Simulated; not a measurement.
An unnamed-code run. Input:

Unnamed-code input:
```yaml
crystal:
  lattice:
    - [-1.7371941944, 1.7371941944, 2.140164656]
    - [1.7371941944, -1.7371941944, 2.140164656]
    - [1.7371941944, 1.7371941944, -2.140164656]
  atoms:
    - { symbol: Hf, position: [0.0, 0.0, 0.0] }
    - { symbol: H, position: [0.25, 0.75, 0.5] }
    - { symbol: H, position: [0.75, 0.25, 0.5] }
kpoints:
  mp_grid: { grid: [16, 16, 16] }
hamiltonian:
  xc: r2scan
  pseudopotentials: { kind: paw }
scf:
  occupations: { method: gaussian, width: 0.05 }
relax:
  f_tol: 0.01
  max_steps: 60
  cell: { stress_tol: 0.03 }
output: { eigenvalues: true }
```

Output (shortened):

```
Relaxation: its limit of steps is 60 (relax.max_steps)
Pseudopotentials: kind: paw
Pseudopotential: Hf, paw, valence charge 26
Pseudopotential: H, paw, valence charge 1
Functional definition: r2SCAN
Crystal: 3 atoms, lattice volume = 25.835 Å³
Basis set: ecut = 500 eV, 643 PW (Γ), exchange–correlation on 96×96×96 points (64 copies of the dense FFT grid, shifted against one another)
Bands: 18, of which v1, the nominal top of the filled ones, is band 14 counted from 1 (13 counted from 0)
Symmetry: 16 space group operations
Space group: I4/mmm (ITA 139), of the structure as read, at distance tolerance 3.0e-5 Å
k-points: 349 of 4096
PAW frozen core: Hf, regenerated for the run's functional
Initial wavefunctions: pseudopotential atomic-orbital guess
Eigensolver: davidson
Functional: x = r2scan, c = r2scan; τ floored in thin density (d = 2e-4 eV/Å³)
all-band conjugate gradients solve this SCF's bands
SCF 1 converged in 7 iterations: F = -15766.553563 eV  dr2 = 2.73e-8
relax step   1: F+E_penalty+E_count = -15766.55356340 eV  Δ(F+E_penalty+E_count) = +0.000e0 eV  max|allowed force component| = 2.891e-19 eV/Å  Δτ_max = 0.0000 Å  P = +0.023 GPa  Ω = 25.835 Å³  (7 SCF iters, dr2 threshold 1.00e-7 eV, accepted)
density extrapolation: transplant  |δρ|_rms = 6.693e-2 e/Å³  SAD shift = 2.737e-2 e/Å³
Crystal: 3 atoms, lattice volume = 25.883 Å³
Basis set: ecut = 500 eV, 635 PW (Γ), exchange–correlation on 96×96×96 points (64 copies of the dense FFT grid, shifted against one another)
Initial density: handed on by an earlier stage of this run
Initial wavefunctions: those handed on with the density
SCF 2 converged in 6 iterations: F = -15766.553903 eV  dr2 = 5.04e-8
relax step   2: F+E_penalty+E_count = -15766.55390316 eV  Δ(F+E_penalty+E_count) = -3.398e-4 eV  max|allowed force component| = 2.530e-19 eV/Å  Δτ_max = 0.0000 Å  P = -0.092 GPa  Ω = 25.883 Å³  energy of the carried Pulay correction = -1.109e-5 eV  (6 SCF …
density extrapolation: transplant  |δρ|_rms = 6.694e-2 e/Å³  SAD shift = 1.006e-2 e/Å³
Crystal: 3 atoms, lattice volume = 25.842 Å³
SCF 3 converged in 4 iterations: F = -15766.554055 eV  dr2 = 1.05e-7
relax step   3: F+E_penalty+E_count = -15766.55405470 eV  Δ(F+E_penalty+E_count) = -1.515e-4 eV  max|allowed force component| = 1.807e-19 eV/Å  Δτ_max = 0.0000 Å  P = +0.092 GPa  Ω = 25.842 Å³  energy of the carried Pulay correction = -1.331e-6 eV  (4 SCF …
density extrapolation: transplant  |δρ|_rms = 6.700e-2 e/Å³  SAD shift = 2.225e-3 e/Å³
Crystal: 3 atoms, lattice volume = 25.869 Å³
SCF 4 converged in 4 iterations: F = -15766.554050 eV  dr2 = 2.04e-8
relax step   4: F+E_penalty+E_count = -15766.55404992 eV  Δ(F+E_penalty+E_count) = +4.783e-6 eV  max|allowed force component| = 2.349e-19 eV/Å  Δτ_max = 0.0000 Å  P = -0.070 GPa  Ω = 25.869 Å³  energy of the carried Pulay correction = -7.886e-6 eV  (4 SCF …
density extrapolation: transplant  |δρ|_rms = 6.692e-2 e/Å³  SAD shift = 1.012e-3 e/Å³
Crystal: 3 atoms, lattice volume = 25.857 Å³
SCF 5 converged in 4 iterations: F = -15766.554055 eV  dr2 = 7.05e-9
relax step   5: F+E_penalty+E_count = -15766.55405543 eV  Δ(F+E_penalty+E_count) = -5.512e-6 eV  max|allowed force component| = 0.0 eV/Å  Δτ_max = 0.0000 Å  P = +0.000 GPa  Ω = 25.857 Å³  energy of the carried Pulay correction = -5.126e-6 eV  (4 SCF iters, …
Crystal: 3 atoms, lattice volume = 25.857 Å³
Initial wavefunctions: pseudopotential atomic-orbital guess (no wavefunctions were taken with the density)
SCF 6 converged in 5 iterations: F = -15766.554061 eV  dr2 = 3.12e-12
relax step   6: F+E_penalty+E_count = -15766.55406139 eV  Δ(F+E_penalty+E_count) = -5.963e-6 eV  max|allowed force component| = 2.530e-19 eV/Å  Δτ_max = 0.0000 Å  P =  0.000 GPa  Ω = 25.857 Å³  stress off target by 1.53e-3 GPa  SCF on the basis re-selected at …
SCF converged after 5 iterations
Stability not checked: this state was not tested for a lower state beside it, because too few of the mixer's solves of this state at the end of the SCF gave a …
Free energy (F): -15766.554061 eV
Harris-Foulkes:  -15766.554061 eV  (|F-HF|=2.36e-11)
Internal energy: -15766.553554 eV  (E = F + TS)
E sigma→0 (E₀):  -15766.553808 eV
Entropy (-TS):   -0.000508 eV (-0.169 meV/atom)
Fermi energy:    18.806323 eV
--- Per-component energies (eV) ---
  E_band       = -9.654579
  E_kinetic    = 454.015028
  E_local      = -5302.971421  (includes V_loc(G=0)·N_el)
  E_nonlocal   = -1246.028383
  E_hartree    = 2484.063708
  E_xc         = -302.728234
  E_vxc        = -320.563101  (∫ρ·V_xc dr)
  E_paw        = -6952.355888  (= ΣΔE_a)
  E_vpaw       = 1422.058097  (= ΣTr[D̂ρ^β])
  E_aug_tail   = -0.000937  (compensation charges beyond the density's cutoff)
  E_vtau       = 15.708634  (kinetic-family band-sum trace: ∫τ·v_τ [+ j·A + Jᵃ·Aᵃ] dr)
  E_ewald      = -4900.868949
  E_core_change = 0.321522  (= ΣΔE_core)
  E_smearing   = -0.000508  (= −TS)
  E_closure    = 0.000000  (closes the sum)
  Σ components = -15766.554061   (vs F -15766.554061, Δ=0.00e0)
--- Forces (eV/Å), atoms counted from 1 ---
  atom   1  Hf     0.00000000     0.00000000     0.00000000
  atom   2  H      0.00000000     0.00000000     0.00000000
  atom   3  H      0.00000000     0.00000000     0.00000000
  max |Σ_I F_I| component: 7.59e-19 eV/Å
--- Stress (GPa, compression-positive) ---
       -0.000852       0.000000       0.000000
        0.000000      -0.000852       0.000000
        0.000000       0.000000       0.001526
  P = ⅓ Tr σ = -0.0001 GPa (-0.001 kbar)
  The stress holds the Pulay correction. Without it, at fixed plane waves, as pw.x and ABINIT print it: P = -0.0392 GPa
  The stress includes an estimate of the error left by incomplete SCF convergence (largest component 0.0001 GPa).
--- Band table (eV; the first three rows and the last of 349) ---
  k-point 0: bands = ["-45.6112", "-13.4236", "-13.4236", "-13.3680", "5.8548", "5.9727", "5.9727", "5.9858", "6.0147", "6.0147", "6.0403", "6.6963", "17.1449", "18.2666", "18.2666", "19.3231", "20.6708", "22.2109"]
  k-point 1: bands = ["-45.6094", "-13.4491", "-13.4275", "-13.3769", "5.8587", "5.9708", "5.9738", "5.9863", "6.0129", "6.0134", "6.0384", "6.8398", "16.2158", "18.3880", "19.3460", "19.3855", "20.5246", "22.0917"]
  k-point 2: bands = ["-45.6043", "-13.5209", "-13.4388", "-13.4022", "5.8702", "5.9681", "5.9770", "5.9877", "6.0081", "6.0096", "6.0330", "7.2578", "15.0423", "18.7495", "19.5757", "19.9403", "20.9645", "22.0070"]
  k-point 348: bands = ["-45.5468", "-13.9582", "-13.7131", "-13.7131", "5.9566", "5.9683", "5.9748", "5.9748", "5.9966", "6.0165", "6.0165", "10.4162", "13.9395", "14.7138", "23.5332", "23.6809", "23.6809", "24.5496"]
  band table: 18 of 18 bands, residual norms ≤ 1.0e-3 eV
--- Relaxed structure (5 steps of the walk, 5 accepted, 1 SCFs on fresh bases) ---
  F+E_penalty+E_count = -15766.55406139 eV   max|allowed force component| = 2.530e-19 eV/Å   (the final SCF, on the basis selected at the relaxed cell)
to start a new deck from the relaxed geometry:
  cell:  # Å, volume = 25.8574 Å³
    - [-1.7322091772773798, 1.7322091772773798, 2.1543875211806323]
    - [1.7322091772773798, -1.7322091772773798, 2.1543875211806323]
    - [1.7322091772773798, 1.7322091772773798, -2.1543875211806323]
  atoms:
    - { symbol: Hf, position: [0.0, 0.0, 0.0] }
    - { symbol: H, position: [0.24999999999999997, 0.75, 0.49999999999999994] }
    - { symbol: H, position: [0.75, 0.24999999999999997, 0.49999999999999994] }
```

Cost: very roughly 40 core-seconds on shared cores.

The first step of the workflow began from a Materials Project structure, measured or hypothetical; the Crystallography Open Database files this formula in space group No. 139, but the cells were not matched. Whether it is the stable phase at ambient conditions was not checked. The r²SCAN relaxation kept the symmetry of its start; its stability against distortions is not shown here. The run is not spin-polarised. Scalar-relativistic: spin–orbit coupling is off unless named, which matters more the heavier the elements.

Potentials: the later of the program's two PAW sets.

The unnamed code is a plane-wave DFT program.
